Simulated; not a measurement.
Consider the following.

CoO:
```xyz
4
Lattice="2.9224 0.0000 0.0000 -1.4612 2.5309 0.0000 0.0000 0.0000 5.1078" Properties=species:S:1:pos:R:3 pbc="T T T"
Co     0.0000     0.0000     0.0000
Co     0.0000     0.0000     2.5539
O      0.0000     1.6872     1.2770
O      1.4612     0.8436     3.8309
```
The run is spin-polarised; directions of the spins, atom by atom: ↑ ↓ 0 0.

This is the r²SCAN-relaxed structure.

Problem. All from DFT-r²SCAN with PAW potentials, unless another level is named. Estimate the formation energy from the elements (no fitted shifts).

Solution. -0.98 eV/atom.

Problem. And the electron effective mass?

Solution. 1.1, 1.3, 1.3 mₑ (principal values).

Problem. Predict the band gap.

Solution. 0.31 eV (indirect).

Problem. And the conduction-band minimum?

Solution. at A.

Space group P6_3/mmc (NiAs type). The start of the workflow was typed in or built on a structure type; neither database checked (COD, Materials Project) lists it. It is not the phase usual at ambient conditions (space group No. 225). The r²SCAN relaxation kept the symmetry of its start, as lowered by the spin order; its stability against distortions is not shown here. Spin order of the final state: antiferromagnetic, chosen from 3 collinear starts compared on coarse meshes (ties went to the first, and starts can fall back to one state), not a proven ground state. Other orbital occupations within this spin state were not tried. No Hubbard U is applied. The references are the lowest solids computed at this level, not always the standard phases (solids in place of the gases).

Potentials: the later of the program's two PAW sets.
